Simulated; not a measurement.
Problem. Monolayer Cu (flat honeycomb-type, P6/mmm in the vacuum cell, 2 atoms) is relaxed with DFT-PBE with PAW potentials. What in-plane lattice constant results?

Solution. a = 3.962 Å.

Electronic character: metallic. Work function: 4.93 eV. Highest zone-centre frequency: 33.6 meV. Dynamical stability at Γ: unstable, down to 69i cm⁻¹.

The layer was typed in or built on a layer type; whether it exists free-standing was not checked. It is flat by the symmetry kept. The cell was relaxed with PBE under the symmetry of its start. The run is not spin-polarised. As this level gives no gap, phonon frequencies hold no LO–TO term and depend on the k-mesh and smearing (Fermi–Dirac, 0.1 eV here).

Potentials: the later of the program's two PAW sets.
